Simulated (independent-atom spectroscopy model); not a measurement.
# Ion backscattering of HoFe₁₀Si₂

Material: HoFe₁₀Si₂, density 7.844 g/cm³ (from a DFT-relaxed cell). Simulated ion backscattering from a thin film (Rutherford cross sections with L'Ecuyer screening, mean atomic weights, no energy loss or resonances); ideal resolution, and atoms about as light as the ion give no peak.

Input settings:

```yaml
task: "rbs"
elements: ["Ho", "Fe", "Si"]
counts: [1, 10, 2]
density: 7.844   # g/cm^3
ion: "H"
ion_energy: 0.2   # MeV
scattering_angle: 150   # deg
```

Conditions: 0.2 MeV ¹H ions, scattering angle 150°.

| energy (keV) | assignment | relative intensity | kinematic factor | cross section (b/sr) |
| --- | --- | --- | --- | --- |
| 174.9 | Si | 5.9 | 0.8747 | 7.22 |
| 187.0 | Fe | 100.0 | 0.9349 | 24.7 |
| 195.5 | Ho | 63.2 | 0.9775 | 156 |

Problem. How do the shares of the listed intensity compare with the atomic fractions?

Solution. Fe: 59.2 % of the intensity, 76.9 % of the atoms; Ho: 37.4 % of the intensity, 7.7 % of the atoms; Si: 3.5 % of the intensity, 15.4 % of the atoms. The Rutherford cross section grows roughly as Z².
